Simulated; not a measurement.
CoIrPt (P3m1), relaxed and computed with several functionals (plane waves, PAW).

```
functional  a (Å)  c (Å)  V (Å³/atom)  ΔH_f (eV/atom)  spin order, net moment (μB/atom)
----------  -----  -----  -----------  --------------  --------------------------------
PBE         2.712  6.551        13.91            0.02           ferromagnetic; net 0.71
r²SCAN          …      …            …               …                                 …
PBEsol      2.680  6.445        13.37            0.03           ferromagnetic; net 0.63
```

Task: Complete the blanks.

Result: 
- r²SCAN, a (Å): 2.693
- r²SCAN, c (Å): 6.578
- r²SCAN, V (Å³/atom): 13.77
- r²SCAN, ΔH_f (eV/atom): 0.01
- r²SCAN, spin order, net moment (μB/atom): ferromagnetic; net 1.01

Spin orders computed, not proven ground states: CoIrPt, P3m1 (Co on 1a, Pt on 1b, Ir on 1c) with PBE ferromagnetic; CoIrPt, P3m1 (Co on 1a, Pt on 1b, Ir on 1c) with r²SCAN ferromagnetic; CoIrPt, P3m1 (Co on 1a, Pt on 1b, Ir on 1c) with PBEsol ferromagnetic. Typed or built starts, not in the databases checked: CoIrPt, P3m1 (Co on 1a, Pt on 1b, Ir on 1c). All cells were relaxed under the symmetry of their starts (and spin orders); stability against distortions was not tested throughout. Spin–orbit coupling is left out wherever it is not named.

Potentials: the later of the program's two PAW sets.

The program is a plane-wave DFT code.

Formation energies count from the lowest solids of the elements computed at the same level, not from gases.
